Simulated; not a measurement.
The relaxed structure here is a generated cell of GaCuSe2: the first start was made by a random draw of sites in a space group, and the end was not matched to a known phase here, so it may be hypothetical. Known forms of GaCuSe2 include space group No. 122.

A relaxed structure of GaCuSe$_{2}$. Level of theory: r2SCAN (plane waves to 500 eV, PAW, scalar-relativistic).

```cif
data_CuGaSe2
_chemical_formula_sum 'Cu1 Ga1 Se2'
_space_group_name_H-M_alt 'P 1'
_space_group_IT_number 1
_cell_length_a 4.72177
_cell_length_b 4.72177
_cell_length_c 4.75701
_cell_angle_alpha 90.000
_cell_angle_beta 90.000
_cell_angle_gamma 120.000
loop_
_space_group_symop_operation_xyz
  'x, y, z'
loop_
_atom_site_label
_atom_site_type_symbol
_atom_site_fract_x
_atom_site_fract_y
_atom_site_fract_z
_atom_site_occupancy
Cu1 Cu 0.00000 0.00000 0.48154 1
Ga1 Ga 0.00000 0.00000 0.98363 1
Se1 Se 0.33333 0.66667 0.61973 1
Se2 Se 0.66667 0.33333 0.61973 1
```

Find the space group and the Wyckoff positions (tolerance 0.01 Å).

Space group P6mm (No. 183); a = 4.7218 Å, b = 4.7218 Å, c = 4.7570 Å, α = 90.00°, β = 90.00°, γ = 120.00°

```json
[
 {"atom": "Cu", "site": "1a", "symmetry": "6mm", "x": "0.0000", "y": "0.0000", "z": "0.4815"},
 {"atom": "Ga", "site": "1a", "symmetry": "6mm", "x": "0.0000", "y": "0.0000", "z": "0.9836"},
 {"atom": "Se", "site": "2b", "symmetry": "3m.", "x": "0.3333", "y": "0.6667", "z": "0.6197"}
]
```

Give the shortest distances between elements (the closest pairs, up to four, under 3.6 Å).

Cu–Ga 2.37 Å; Se–Se 2.73 Å; Cu–Se 2.80 Å; Ga–Se 3.23 Å.

```json
{
 "volume_per_atom": "22.96 Å³",
 "band_gap": "zero (metallic)",
 "Density of states at the Fermi level": "about 0.27 states/eV/atom (0.05 eV Fermi–Dirac broadening, 11×11×10 k-mesh)"
}
```

No spin polarisation in the result.

The run could not lose the symmetry of its start, so the end can be a saddle point.
